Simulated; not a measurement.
FeS$_{2}$ (marcasite type, space group Pnnm)

```
FeS2
1.0
    4.36748     0.00000     0.00000
    0.00000     5.33315     0.00000
    0.00000     0.00000     3.34441
Fe S
2 4
Cartesian
  2.18374   2.66657   1.67221
  0.00000   0.00000   0.00000
  3.08858   4.66344   1.67221
  0.90484   3.33628   0.00000
  3.46264   1.99686   0.00000
  1.27890   0.66971   1.67221
```

In this cell atom 3 (S, nearest neighbour Fe at 2.192 Å; its periodic images, 3.3 Å or more away, move with it) is moved by s towards the nearest neighbour, unit vector (-0.413, -0.911, 0.000); all other atoms and the cell stay fixed.

Calculation: PBEsol (plane waves to 420 eV, PAW, scalar-relativistic). k mesh 6×5×8 (Γ-centred), Fermi-Dirac smearing 0.05 eV. The energy includes the smearing's −TS. Left out: 1 of 11 points, with atoms too close for the PAW data. FeS2 is run without spin polarisation. FeS2 was relaxed with its symmetry unable to fall. Relaxed FeS2 has the space group of a phase filed in the COD or a table of measured cells, and wasn't matched to it further. ΔE is measured from the undisplaced structure.

```csv
s (Å),ΔE (meV/cell)
-0.440,1517
-0.352,992
-0.264,569
-0.176,withheld
-0.088,66
0.000,0
0.088,71
0.176,302
0.264,730
0.352,1412
```

Q: Fit a polynomial form (powers 2, 3, 4) to the given rows and predict ΔE at s = -0.176.

A: Least squares on the 9 given rows: ΔE = (9041)·s² + (4824)·s³ + (4856)·s⁴, in meV/cell with s in Å; root-mean-square residual 6.5 meV/cell. At -0.176 the fit gives 258 meV/cell; the calculation gives 259 meV/cell, so the interpolation is off by -1 (-0.4 %). The quadratic term alone would give 280 meV/cell.

(A displaced cell: forces are minus the slopes of the energy, force constants its curvatures, and phonons follow from these.)
